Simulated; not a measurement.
MoAs2:
```yaml
crystal:
  lattice:
    - [4.53424, 1.66253, 0.00000]
    - [-4.53424, 1.66253, 0.00000]
    - [-3.79519, 0.00000, 6.74838]
  atoms:
    - { symbol: Mo, position: [0.34577, 0.65423, 0.29774] }
    - { symbol: Mo, position: [0.65423, 0.34577, 0.70226] }
    - { symbol: As, position: [0.64550, 0.35450, 0.03141] }
    - { symbol: As, position: [0.35450, 0.64550, 0.96859] }
    - { symbol: As, position: [0.90298, 0.09702, 0.60476] }
    - { symbol: As, position: [0.09702, 0.90298, 0.39524] }
```

Relaxed with r²SCAN. Special points in fractions of this cell's reciprocal vectors: Γ (0.000, 0.000, 0.000); C (0.294, 0.294, 0.000); C2 (-0.294, 0.706, 0.000); Y2 (-0.500, 0.500, 0.000); M2 (-0.500, 0.500, 0.500); D (-0.269, 0.731, 0.500); D2 (0.269, 0.269, 0.500); A (0.000, 0.000, 0.500); L2 (0.000, 0.500, 0.500); V2 (0.000, 0.500, 0.000).

Q: List the band energies nearest the Fermi level at these points for DFT-r²SCAN with PAW potentials.

A: In eV from the Fermi level; about four levels below and three above (degenerate sets whole), none deeper than 8.9 eV; points with the same levels are listed once.

```tsv
k	below	above
Γ	-2.25 -2.05 -1.39 -0.48	0.36 1.56 1.96
C	-2.54 -2.36 -2.04 -0.33	0.05 0.80 1.14
Y2	-1.34 -1.00 -0.73 -0.44	1.47 1.65 1.94
M2	-1.80 -1.60 -1.16 -0.59	0.73 0.91 1.02
D	-3.22 -2.38 -1.73 -0.22	0.75 0.76 1.33
A	-2.62 -1.41 -1.30 -1.03	1.14 1.33 1.69
L2	-2.76 -2.38 -1.51 -0.75	0.51 1.36 1.37
V2	-3.26 -3.08 -2.49 -1.81	0.33 1.32 1.47
```

Space group C2/m. The first step of the workflow began from a Materials Project structure, measured or hypothetical; the Crystallography Open Database copy checked does not list it. COD files the formula under space group No. 5, so this cell is another polymorph or a model. Whether it is the stable phase at ambient conditions was not checked. The cell was relaxed with r²SCAN under the symmetry of its start; whether a distortion lowers the energy is not shown. No spin polarisation was allowed. Spin–orbit coupling is left out wherever it is not named.

Potentials: the later of the program's two PAW sets.
